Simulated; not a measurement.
Ta3N5 in space group Cmcm (No. 63; Pearson symbol oS32) under volume change, LDA (plane waves, PAW), shape and atoms relaxed at each volume.

```json
[
 {"V (Å³/atom)": "11.319", "E − E(relaxed) (meV/atom)": "98.3", "P (GPa)": "30.43", "gap on the k-mesh (eV)": "1.01"},
 {"V (Å³/atom)": "11.692", "E − E(relaxed) (meV/atom)": "41.4", "P (GPa)": "18.73", "gap on the k-mesh (eV)": "1.05"},
 {"V (Å³/atom)": "12.065", "E − E(relaxed) (meV/atom)": "9.8", "P (GPa)": "8.65", "gap on the k-mesh (eV)": "1.08"},
 {"V (Å³/atom)": "12.438", "E − E(relaxed) (meV/atom)": "0.0", "P (GPa)": "0.00", "gap on the k-mesh (eV)": "1.10"},
 {"V (Å³/atom)": "12.811", "E − E(relaxed) (meV/atom)": "8.8", "P (GPa)": "-7.40", "gap on the k-mesh (eV)": "1.12"},
 {"V (Å³/atom)": "13.184", "E − E(relaxed) (meV/atom)": "33.6", "P (GPa)": "-13.68", "gap on the k-mesh (eV)": "1.14"},
 {"V (Å³/atom)": "13.557", "E − E(relaxed) (meV/atom)": "71.7", "P (GPa)": "-18.93", "gap on the k-mesh (eV)": "1.16"}
]
```

**Question.** What does a third-order Birch–Murnaghan fit give for V₀, B₀ and B′?

**Answer.** V₀ = 12.44 Å³/atom, B₀ = 265 GPa, B′ = 4.2.

**Question.** How does the gap respond to pressure near equilibrium?

**Answer.** dE_g/d ln V ≈ 0.8 eV, so dE_g/dP = −(dE_g/d ln V)/B₀ ≈ -3.0 meV/GPa (for the gap sampled on this mesh).

The workflow started from a Materials Project entry (that database holds measured and hypothetical structures alike); the Crystallography Open Database files this formula in space group No. 63, but the cells were not matched. Its standing as an ambient phase is unchecked. The LDA relaxation kept the symmetry of its start; whether a distortion lowers the energy is not shown. The run is not spin-polarised. Spin–orbit coupling is left out wherever it is not named.

Potentials: the later of the program's two PAW sets.
